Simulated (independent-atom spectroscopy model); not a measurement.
Calculated for a thin film: kinematic factor at the mean atomic weight, Rutherford cross section in the laboratory frame with L'Ecuyer screening, area = atoms × cross section. Energy loss, isotope splitting and nuclear resonances are left out, resolution is ideal, and atoms about as light as the ion give no peak. Conditions: 3 MeV ⁷Li ions, scattering angle 170°.

Question: Which composition gives this spectrum?

```
energy (keV)  relative intensity
        2115               100.0
        2353                32.8
        2386                35.6
        2432                82.7
```

In this model the signal per atom, relative to the largest, is 0.403 for the peak at 2115, 0.793 for the peak at 2353, 0.860 for the peak at 2386, 1.00 for the peak at 2432.

A. Cs₂In₂Sb₃Br₆
B. Cs₂In₂Sb₃Br₄
C. Cs₂In₂SbBr₅
D. Cs₂InSbBr₆

Answer: D. Assignments: 2115 Br, 2353 In, 2386 Sb, 2432 Cs. Intensity over signal per atom gives Br 100.0/0.403 ≈ 250, In 32.8/0.793 ≈ 41, Sb 35.6/0.860 ≈ 41, Cs 82.7/1.00 ≈ 83, in the ratio 6 : 1 : 1 : 2.
